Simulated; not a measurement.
Data:

In2Pt:
```yaml
crystal:
  lattice:
    - [0.00000, 3.23918, 3.23918]
    - [3.23918, 0.00000, 3.23918]
    - [3.23918, 3.23918, 0.00000]
  atoms:
    - { symbol: In, position: [0.25000, 0.25000, 0.25000] }
    - { symbol: In, position: [0.75000, 0.75000, 0.75000] }
    - { symbol: Pt, position: [0.00000, 0.00000, 0.00000] }
```

This is the PBE-relaxed structure.

### Question
All from plane-wave PAW PBE, unless another level is named. Estimate the density of states at the Fermi level.

### Answer
0.41 states/eV per atom (mean over ±0.08 eV).

### Question
Predict the formation energy from the elements (no fitted shifts).

### Answer
-0.47 eV/atom.

Space group Fm-3m (fluorite or antifluorite type). The workflow started from a Materials Project entry (that database holds measured and hypothetical structures alike); the Crystallography Open Database files this formula in space group No. 225, but the cells were not matched. Whether it is the stable phase at ambient conditions was not checked. Symmetry was held in the PBE relaxation; its stability against distortions is not shown here. The run is not spin-polarised. The references are the lowest solids computed at this level, not always the standard phases. Spin–orbit coupling is left out wherever it is not named.

Potentials: the later of the program's two PAW sets.
